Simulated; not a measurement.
Given:

TlBr (CsCl type, Pm-3m), a = b = c = 3.996 Å, α = β = γ = 90.00°.

This is the r²SCAN-relaxed structure.

**Question.** All from DFT-r²SCAN with PAW potentials, unless another level is named. Give the Hill bulk and shear moduli.

**Answer.** 24.6 and 10.2 GPa.

**Question.** And the elastic constants (relaxed ions, GPa)?

**Answer.** C11 = 42.2, C12 = 15.8, C44 = 8.6.

The cell was relaxed with r²SCAN under the symmetry of its start. Scalar-relativistic: spin–orbit coupling is off unless named, which matters more the heavier the elements.

Potentials: the later of the program's two PAW sets.
